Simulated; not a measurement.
NbAs:
```
CELL_PARAMETERS angstrom
     -1.71940     1.71940     5.79736
      1.71940    -1.71940     5.79736
      1.71940     1.71940    -5.79736
ATOMIC_POSITIONS crystal
  Nb 0.99925 0.99925 0.00000
  Nb 0.74925 0.24925 0.50000
  As 0.41775 0.41775 0.00000
  As 0.16775 0.66775 0.50000
```

Relaxed with PBEsol.

Q: Decompose the optical modes at the zone centre into irreducible representations, and say which are infrared and Raman allowed.

A: Point group 4mm: Γ_opt = A1 + 2B1 + 3E. Infrared: A1, E. Raman: A1, B1, E.

Q: Assign frequencies (DFPT, PBEsol (plane waves, PAW)).

A: E 151, B1 230, B1 250, E 256, A1 269, E 276 cm⁻¹.

Subscripts of B labels follow the axes of the standard setting.

Space group I4_1md. Symmetry was held in the PBEsol relaxation; of distortions, only those at the zone centre were tested. No spin polarisation was allowed. A small band overlap can be real or an error of a semilocal functional. As this level gives no gap, phonon frequencies hold no LO–TO term and depend on the k-mesh and smearing (Fermi–Dirac, 0.1 eV here).

Potentials: the earlier of the program's two PAW sets. The files were generated under PBE; for other functionals the program regenerates the frozen cores, and for LDA and PBEsol the local potential too.
